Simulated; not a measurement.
Relaxed candidate structures of P:

A. Im-3m (No. 229), cI2, bcc (W type); a = b = c = 3.0639 Å, α = β = γ = 90.00°; P 2a (0.000, 0.000, 0.000)

B. Pm-3n (No. 223), cP8; a = b = c = 4.9176 Å, α = β = γ = 90.00°; P 6c (0.000, 0.500, 0.250); P 2a (0.000, 0.000, 0.000)

C. R-3m, hexagonal axes (No. 166), hR2, AFLOW prototype A_hR2_166_c (A7, as in As); a = b = 3.4663 Å, c = 9.2676 Å, α = β = 90.00°, γ = 120.00°; P 6c (0.000, 0.000, 0.272)

Question: Put the candidates in order of energy per atom, lowest first, for r2SCAN (plane waves to 500 eV, PAW, scalar-relativistic).

Answer: C (reference), A (+0.82 eV/atom), B (+1.04 eV/atom)

The lowest structure calculated, Cmce, oS8, black phosphorus structure, is not among these; it lies 0.09 eV/atom below the lowest of them. Probably no minimum, since a slightly shaken restart fell lower: Im-3m, cI2, bcc (W type) (by 0.74 eV/atom, to P4/mmm). 1 run with a doubtful electronic state, a coarser numerical grid, an end not at rest or a source that can't be used is left out. 7 generated cells of layers, chains or molecules, poorly bound without dispersion, are left out. Each run could gain symmetry but not lose that of its start, so entries can be saddle points. All of these are generated cells (placed on structure types, drawn at random, substituted or restacked) that were not matched to a known phase here. Static energies at zero pressure. No spin polarisation in the result. Without a van der Waals term the distances between weakly bound units are poorly fixed.
